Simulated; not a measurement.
CrI3:
```yaml
crystal:
  lattice:
    - [3.46026, 1.99778, 6.71130]
    - [-3.46026, 1.99778, 6.71130]
    - [0.00000, -3.99556, 6.71130]
  atoms:
    - { symbol: Cr, position: [0.33366, 0.33366, 0.33366], spin: 3.3 }
    - { symbol: Cr, position: [0.66634, 0.66634, 0.66634], spin: 3.3 }
    - { symbol: I, position: [0.07655, 0.72517, 0.43135], spin: -0.1 }
    - { symbol: I, position: [0.43135, 0.07655, 0.72517], spin: -0.1 }
    - { symbol: I, position: [0.72517, 0.43135, 0.07655], spin: -0.1 }
    - { symbol: I, position: [0.92345, 0.27483, 0.56865], spin: -0.1 }
    - { symbol: I, position: [0.56865, 0.92345, 0.27483], spin: -0.1 }
    - { symbol: I, position: [0.27483, 0.56865, 0.92345], spin: -0.1 }
```

Relaxed with r²SCAN+D4. Special points in fractions of this cell's reciprocal vectors: Γ (0.000, 0.000, 0.000); T (0.500, 0.500, 0.500); H2 (0.774, 0.226, 0.500); H0 (0.500, -0.226, 0.226); L (0.500, 0.000, 0.000); S0 (0.363, -0.363, 0.000); S2 (0.637, 0.000, 0.363); F (0.500, 0.000, 0.500).

Task: List the band energies nearest the valence-band maximum at these points for r²SCAN+D4 (plane waves, PAW).

Result: In eV from the valence-band maximum; about four levels below and three above (degenerate sets whole), none deeper than 8.9 eV; points with the same levels are listed once.

```tsv
k	below	above
Γ ↑	-0.46 -0.46 -0.14 0.00 0.00	1.58 1.58 1.85 1.85
T ↑	-0.67 -0.67 -0.11 -0.11	1.36 1.36 1.87 1.87
H2 ↑	-0.59 -0.55 -0.36 -0.18	1.46 1.51 1.71
L ↑	-0.73 -0.57 -0.18 -0.18	1.50 1.56 1.65
S0 ↑	-0.57 -0.55 -0.36 -0.14	1.42 1.62 1.68
F ↑	-0.61 -0.57 -0.35 -0.25	1.41 1.49 1.68
Γ ↓	-0.60 -0.60 -0.23 -0.15 -0.15	2.69 2.69 2.79
T ↓	-0.76 -0.76 -0.26 -0.26	2.70 2.70 2.78
H2 ↓	-0.97 -0.89 -0.63 -0.60	2.61 2.63 2.77
L ↓	-1.06 -0.73 -0.63 -0.34	2.51 2.60 2.87
S0 ↓	-0.97 -0.85 -0.64 -0.54	2.58 2.64 2.75
F ↓	-1.18 -0.83 -0.74 -0.36	2.55 2.63 2.80
```

Space group R-3. The r²SCAN+D4 relaxation kept the symmetry of its start. Spin order of the final state: ferromagnetic, chosen from 4 collinear starts compared on coarse meshes (ties went to the first, and starts can fall back to one state), not a proven ground state. The volume moved by 23 % from the start of the relaxation. Other orbital occupations within this spin state were not tried. No Hubbard U is applied. Scalar-relativistic: spin–orbit coupling is off unless named, which matters more the heavier the elements.

Potentials: the later of the program's two PAW sets.
